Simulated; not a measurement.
An input:

Input:
```yaml
crystal:
  lattice:
    - [1.3021624327, -5.3315877753, 0.0]
    - [1.3021624327, 5.3315877753, 0.0]
    - [0.0, 0.0, 4.690831997]
  atoms:
    - { symbol: W, position: [0.6786450725, 0.3213549275, 0.25] }
    - { symbol: Mo, position: [0.9310706899, 0.0689293101, 0.25] }
    - { symbol: W, position: [0.3213549275, 0.6786450725, 0.75] }
    - { symbol: Mo, position: [0.0689293101, 0.9310706899, 0.75] }
kpoints:
  mp_grid: { grid: [16, 16, 9] }
basis: { xc_grid: 2 }
hamiltonian:
  xc: pbe
  pseudopotentials: { paw: { folder: ./paw }, kind: paw }
scf:
  occupations: { method: gaussian, width: 0.1 }
relax:
  f_tol: 0.01
  max_steps: 60
  cell: { stress_tol: 0.015 }
output: { eigenvalues: true }
```

Task: How many symmetry operations and irreducible k-points will the run report?

Result: 8 operations, 365 of 2304 k-points.

Task: With a cutoff of 420 eV, how many plane waves at Γ?

Result: 1259.

It took about 3 core-minutes (a rough figure) on shared server cores.

Space group Cmcm. The start of the workflow was typed in or built on a structure type; neither database checked (COD, Materials Project) lists it. Whether it is the stable phase at ambient conditions was not checked. Symmetry was held in the PBE relaxation; whether a distortion lowers the energy is not shown. The run is not spin-polarised. Its formation energy is positive at this level, so the cell may be metastable or incomplete. Spin–orbit coupling is left out wherever it is not named.

Potentials: the earlier of the program's two PAW sets.

The program is a plane-wave DFT code.
